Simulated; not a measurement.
AlCo3B:
```xyz
5
Lattice="3.7640 0.0000 0.0000 0.0000 3.7640 0.0000 0.0000 0.0000 3.7640" Properties=species:S:1:pos:R:3 pbc="T T T"
Al     0.0000     0.0000     0.0000
Co     0.0000     1.8820     1.8820
Co     1.8820     0.0000     1.8820
Co     1.8820     1.8820     0.0000
B      1.8820     1.8820     1.8820
```
The run is spin-polarised; directions of the spins, atom by atom: 0 ↑ ↑ ↑ 0.

Relaxed with PBE. Special points in fractions of this cell's reciprocal vectors: Γ (0.000, 0.000, 0.000); X (0.000, 0.500, 0.000); M (0.500, 0.500, 0.000); R (0.500, 0.500, 0.500).

### Question
List the band energies nearest the Fermi level at these points for PBE (plane waves, PAW).

### Answer
In eV from the Fermi level; about four levels below and three above (degenerate sets whole), none deeper than 8.9 eV; points with the same levels are listed once.

```csv
k,below,above
Γ ↑,-0.17 -0.17 -0.17 -0.10,4.50 4.93 4.93 4.93
X ↑,-1.04 -1.04 -0.72 -0.17,1.77 1.77 4.05
M ↑,-1.15 -1.05 -0.51 -0.26,0.39 0.39 3.60
R ↑,-0.60 -0.60 -0.23 -0.23 -0.23,2.30 2.30 2.30
Γ ↓,-0.79 -0.79 -0.74 -0.74 -0.74,0.37 0.37 0.37
X ↓,-0.85 -0.71 -0.71 -0.07,0.37 2.03 2.03
M ↓,-0.55 -0.50 -0.29 -0.10,0.93 0.93 3.83
R ↓,-1.35 -1.35 -1.35 -0.39 -0.39,0.39 0.39 0.39
```

Space group Pm-3m (anti-perovskite). The start of the workflow was typed in or built on a structure type; neither database checked (COD, Materials Project) lists it. Its standing as an ambient phase is unchecked. The cell was relaxed with PBE under the symmetry of its start; its stability against distortions is not shown here. Spin order of the final state: ferromagnetic, the only order run, not a proven ground state.

Potentials: the later of the program's two PAW sets.
